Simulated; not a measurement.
YbPb, a database entry at a rescaled volume

```
Pb Yb
1.0
     5.09506    0.00000    0.00000
     0.00000    5.09506    0.00000
     0.00000    0.00000    4.45179
Pb Yb
2 2
Direct
  0.00000 0.00000 0.00000
  0.50000 0.50000 0.00000
  0.00000 0.50000 0.50000
  0.50000 0.00000 0.50000
```

Level: PBE, collinear spin; 420 eV; 4×4×4 (shifted by 0, 0, 0.5 steps) mesh; fermi-dirac occupations (width 0.1 eV); the program, fixed geometry.

The state carries no moments; the state need not be the lowest.

Stress: The pressure is 0.6 GPa (compression positive), so with the atoms held at these fractions the cell would first expand.
Forces: The forces vanish by the symmetry of the sites.
Contacts: Pb–Yb at 3.38 Å: least valence density 0.12 e/Å³ and ELF 0.14 there. Pb–Pb at 3.60 Å: least valence density 0.12 e/Å³ and ELF 0.27 there. Yb–Yb at 3.60 Å: least valence density 0.07 e/Å³ and ELF 0.09 there. These are pseudo-fields; inside the PAW spheres they differ from the all-electron ones.
Electronic structure: It is a metal, with about 1.6 states/eV a cell as the mean within 0.25 eV of the Fermi level, mostly Yb f (45 %), Yb d (26 %) and Pb p (22 %).
Formation energy: -0.50 eV an atom against the elements' usual phases (free molecules for gases, crystals otherwise, with no correction for O₂ or N₂), so it is bound against them; other compounds may still compete. Relaxing would lower it.
Charges: Bader charges in e: Yb +1.13, Pb -1.13. In the mean Yb gives up most and Pb takes most.

Origin: a database entry at a rescaled volume. Caveats: the input typed no starting moments; the k mesh is coarse if the cell is a metal; f levels without a U or exact exchange are poorly placed.

The run behind this (4 atoms in its input) took 26 s (wall time) on one thread (processor not recorded). The program was a development build.
